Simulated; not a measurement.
The guess for W2SeS3 was proposed by analogy with related compounds (P-6m2, No. 187). Its size is a guess.

```cif
data_structure
_symmetry_space_group_name_H-M 'P-6m2'
_symmetry_Int_Tables_number 187
_cell_length_a 3.1900
_cell_length_b 3.1900
_cell_length_c 28.8000
_cell_angle_alpha 90.000
_cell_angle_beta 90.000
_cell_angle_gamma 120.000
_cell_volume 253.81
loop_
_atom_site_label
_atom_site_type_symbol
_atom_site_symmetry_multiplicity
_atom_site_Wyckoff_symbol
_atom_site_fract_x
_atom_site_fract_y
_atom_site_fract_z
_atom_site_occupancy
W1 W 1 f 0.66667 0.33333 0.50000 1
W2 W 2 g 0.00000 0.00000 0.25000 1
W3 W 1 e 0.66667 0.33333 0.00000 1
Se1 Se 2 g 0.00000 0.00000 0.05800 1
S1 S 2 g 0.00000 0.00000 0.44600 1
S2 S 2 i 0.66667 0.33333 0.19600 1
S3 S 2 i 0.66667 0.33333 0.30400 1
```

Method: DFT PBE, scalar-relativistic, plane waves, PAW. Cutoff 420 eV, Gaussian smearing, Γ-centred meshes. Cell and atoms relax first on a coarse mesh, the cell is then made exact in the group found at 0.06 to 0.08 Å, and last on a converged mesh; the steps can't lower the symmetry of their start. No spin polarisation.

A guess keeps its type if space group and coordination stay and the shape of the cell changes little (axis ratios within about 15 %, angles within 6°); the volume may change.

Task: Will the relaxed cell still be of the starting type?

Result: It keeps its type. The symmetry stays P-6m2 (No. 187). The volume per atom grows by 5.6 %, from 21.2 to 22.3 Å³. The shortest distance goes from 2.41 Å (W–S) to 2.43 Å (W–S). The ratio c/a of the conventional cell changes by a factor of 1.03. Counting neighbours within 15 % of an atom's shortest distance, the start has S 3, Se 3, W 6 and the end S 3, Se 3, W 6.

Energies over the elements count from the elements' standard structures at the same level, with no fitted energy shifts.

Task: At what energy does it end?

Result: −0.755 eV/atom. It lies below the elements, which doesn't yet make it stable against other compounds or structures.

The last run used a 12×12×1 mesh (in the run's order of axes) for its 12-atom cell and Gaussian smearing of 0.02 eV. No dispersion correction is applied, so the spacing and binding between layers, chains or molecules are poorly described. Spin–orbit coupling, which can matter for W, is left out. The reference forms of S and Se are held partly by dispersion forces, which this level lacks. A structure relaxed within its symmetry needn't be a true minimum.

Run times: of two of the runs behind this (PBE cell relaxation; inputs of 12 atoms), the shorter took 90 s of wall time and the longer 15 min, on one thread of AMD EPYC 7571. Launch command: `dft run input.yaml --threads 1 --pin off --max-ram 2560MiB --backend cpu --events-out ev --progress --plain --runs-dir out`. The hosts were shared, so the times are rough. The program was a development build.
